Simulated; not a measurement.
Sc (hcp (Mg type)), relaxed and computed with several functionals (plane waves, PAW).

```
functional       a (Å)       c (Å)  V (Å³/atom)
----------  ----------  ----------  -----------
LDA              3.230       4.985        22.51
PBE+D3(BJ)       3.268       5.071        23.46
PBE         (withheld)  (withheld)   (withheld)
PBEsol           3.277       5.082        23.63
r²SCAN           3.331       5.194        24.95
r²SCAN+D4        3.321       5.174        24.71
```

Task: Fill in the missing entries.

Result: 
- PBE, a (Å): 3.319
- PBE, c (Å): 5.163
- PBE, V (Å³/atom): 24.64

All cells were relaxed under the symmetry of their starts (and spin orders); stability against distortions was not tested throughout. Rows with no word on spin ran without spin polarisation.

Potentials: the earlier of the program's two PAW sets. The files were generated under PBE; for other functionals the program regenerates the frozen cores, and for LDA and PBEsol the local potential too.

The program is a plane-wave DFT code.
